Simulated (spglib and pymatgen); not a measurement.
# Al$_{3}$Ni$_{2}$: one structure

Space group P-3m1 (No. 164); a = 3.994 Å, b = 3.994 Å, c = 4.881 Å, α = 90.00°, β = 90.00°, γ = 120.00°

```json
[
 {"atom": "Al", "site": "1a", "symmetry": "-3m.", "x": "0.0000", "y": "0.0000", "z": "0.0000"},
 {"atom": "Al", "site": "2d", "symmetry": "3m.", "x": "0.6667", "y": "0.3333", "z": "0.3519"},
 {"atom": "Ni", "site": "2d", "symmetry": "3m.", "x": "0.3333", "y": "0.6667", "z": "0.1466"}
]
```

Which lines does a powder of this crystal give with neutron radiation (λ = 1.5401 Å)?

Simulated powder pattern, neutron, λ = 1.5401 Å (kinematic, ideal powder, no thermal factors, coherent scattering alone; the 30 strongest lines at most, above 1 %, up to 2θ = 90°):

| 2θ (°) | I/Imax (%) | hkl |
|---|---|---|
| 18.15 | 22 | (0001) |
| 25.73 | 26 | (1 0 -1 0) |
| 31.67 | 30 | (1 0 -1 1)+(0 1 -1 1) |
| 45.36 | 83 | (1 1 -2 0) |
| 45.43 | 100 | (0 1 -1 2)+(1 0 -1 2) |
| 49.24 | 21 | (1 1 -2 1) |
| 52.88 | 7.1 | (2 0 -2 0) |
| 56.38 | 11 | (0 2 -2 1)+(2 0 -2 1) |
| 56.50 | 1.7 | (0003) |
| 59.77 | 1.8 | (1 1 -2 2) |
| 63.07 | 12 | (0 1 -1 3)+(1 0 -1 3) |
| 66.15 | 55 | (2 0 -2 2)+(0 2 -2 2) |
| 72.17 | 9.0 | (2 1 -3 0) |
| 75.14 | 14 | (2 1 -3 1)+(1 2 -3 1) |
| 75.25 | 6.9 | (1 1 -2 3) |
| 78.26 | 5.1 | (0004) |
| 81.05 | 8.6 | (2 0 -2 3)+(0 2 -2 3) |
| 83.80 | 34 | (3 0 -3 0) |
| 83.85 | 83 | (1 2 -3 2)+(2 1 -3 2) |
| 84.01 | 28 | (1 0 -1 4)+(0 1 -1 4) |
| 86.67 | 9.7 | (3 0 -3 1)+(0 3 -3 1) |

Structure: Materials Project mp-1057, relaxed with DFT. (spglib and pymatgen; tolerance 0.01 Å.)
